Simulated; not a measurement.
Co₂Si:
```
CELL_PARAMETERS angstrom
      4.88119     0.00000     0.00000
      0.00000     3.71207     0.00000
      0.00000     0.00000     7.04041
ATOMIC_POSITIONS crystal
  Co 0.82657 0.75000 0.56479
  Co 0.17343 0.25000 0.43521
  Co 0.67343 0.25000 0.06479
  Co 0.32657 0.75000 0.93521
  Co 0.53629 0.25000 0.71750
  Co 0.46371 0.75000 0.28250
  Co 0.96371 0.75000 0.21750
  Co 0.03629 0.25000 0.78250
  Si 0.20258 0.25000 0.10555
  Si 0.79742 0.75000 0.89445
  Si 0.29742 0.75000 0.60555
  Si 0.70258 0.25000 0.39445
```
The run started spin-polarised and ended ferromagnetic.

Relaxed with PBE. Special points in fractions of this cell's reciprocal vectors: Γ (0.000, 0.000, 0.000); X (0.500, 0.000, 0.000); S (0.500, 0.500, 0.000); Y (0.000, 0.500, 0.000); Z (0.000, 0.000, 0.500); U (0.500, 0.000, 0.500); R (0.500, 0.500, 0.500); T (0.000, 0.500, 0.500).

Q: List the band energies nearest the Fermi level at these points for PBE in a plane-wave PAW code.

A: In eV from the Fermi level; about four levels below and three above (degenerate sets whole), none deeper than 8.9 eV; points with the same levels are listed once.

| k | below | above |
|---|---|---|
| Γ ↑ | -0.31 -0.22 -0.13 -0.09 | 0.34 0.72 1.57 |
| X ↑ | -0.32 -0.32 -0.11 -0.11 | 2.12 2.12 2.78 2.78 |
| S ↑ | -0.56 -0.56 -0.56 -0.56 | 0.14 0.14 0.14 0.14 |
| Y ↑ | -0.08 -0.08 -0.08 -0.08 | 1.67 1.67 2.13 2.13 |
| Z ↑ | -0.20 -0.20 -0.10 -0.10 | 0.45 0.45 1.11 1.11 |
| U ↑ | -0.41 -0.41 -0.10 -0.10 | 0.41 0.41 1.02 1.02 |
| R ↑ | -0.67 -0.67 -0.67 -0.67 | 0.18 0.18 0.18 0.18 |
| T ↑ | -0.45 -0.45 -0.14 -0.14 | 0.40 0.40 0.57 0.57 |
| Γ ↓ | -0.23 -0.23 -0.12 -0.01 | 0.26 0.36 0.37 |
| X ↓ | -0.23 -0.23 -0.07 -0.07 | 0.06 0.06 0.37 0.37 |
| S ↓ | -0.27 -0.27 -0.27 -0.27 | 0.52 0.52 0.52 0.52 |
| Y ↓ | -0.62 -0.62 -0.19 -0.19 | 0.35 0.35 0.36 0.36 |
| Z ↓ | -0.53 -0.53 -0.42 -0.42 | 0.04 0.04 0.19 0.19 |
| U ↓ | -0.18 -0.18 -0.15 -0.15 | 0.37 0.37 0.76 0.76 |
| R ↓ | -0.37 -0.37 -0.37 -0.37 | 0.58 0.58 0.58 0.58 |
| T ↓ | -0.57 -0.57 -0.09 -0.09 | 0.30 0.30 0.76 0.76 |

Space group Pnma. The PBE relaxation kept the symmetry of its start. The final state is ferromagnetic, the only order run, not a proven ground state.

Potentials: the earlier of the program's two PAW sets.
